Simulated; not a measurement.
Data:

Cu₂SiSe₃:
```xyz
12
Lattice="3.3720 5.9163 0.0000 -3.3720 5.9163 0.0000 -2.1550 0.0000 6.4154" Properties=species:S:1:pos:R:3 pbc="T T T"
Si    -0.9318    10.8288     3.3607
Si     0.1457     1.0039     0.1530
Cu    -0.9944     2.8991     3.2235
Cu     0.0831     8.9335     0.0158
Cu    -1.0703     6.9350     3.2099
Cu     0.0072     4.8977     0.0022
Se    -1.0277     6.9251     0.7926
Se    -2.1052     4.9076     4.0003
Se    -2.0844     8.9635     4.0254
Se    -1.0068     2.8692     0.8177
Se     2.3205     4.9813     0.9228
Se     1.2430     6.8514     4.1306
```

This is the PBE-relaxed structure. x, y and z are the axes in which the lattice vectors are written.

Question: All from PBE (plane waves, PAW), unless another level is named. Predict the band gap.

Answer: 0.20 eV (smallest direct gap 0.21 eV).

Question: Give the valence-band maximum.

Answer: off the standard path, at k = (0.026, -0.023, 0.003).

Question: Predict the conduction-band minimum.

Answer: at Γ.

Space group Cc. The workflow started from a Materials Project entry (that database holds measured and hypothetical structures alike); the Crystallography Open Database copy checked does not list it. With Si and Cu taken as one species the cell has the higher symmetry F-43m, so it may be an ordered model of a mixed-site phase. Its standing as an ambient phase is unchecked. The PBE relaxation kept the symmetry of its start; whether a distortion lowers the energy is not shown. No spin polarisation was allowed. Scalar-relativistic: spin–orbit coupling is off unless named, which matters more the heavier the elements.

Potentials: the earlier of the program's two PAW sets.
